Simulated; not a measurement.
With PBE in a plane-wave PAW code, PdRhN2 in the trigonal phase (R-3m; Rh on 3b, Pd on 3a, N on 6c) relaxes to a = 2.985 Å, c = 18.399 Å. Rh has 6 nearest neighbours from 2.05 Å (octahedral); Pd has 2 nearest neighbours from 1.96 Å (linear). Against the elements it lies at 0.67 eV/atom, with no fitted shifts.

Electronic character: metallic (no gap). The magnetic state found is non-magnetic (starting moments vanished).

The start of the workflow was typed in or built on a structure type; neither database checked (COD, Materials Project) lists it. Its standing as an ambient phase is unchecked. Symmetry was held in the PBE relaxation; its stability against distortions is not shown here. The workflow began spin-polarised and lost its moments. Its formation energy is positive at this level, so the cell may be metastable or incomplete. The references are the lowest solids computed at this level, not always the standard phases (solids in place of the gases). Spin–orbit coupling is left out wherever it is not named.

Potentials: the earlier of the program's two PAW sets.
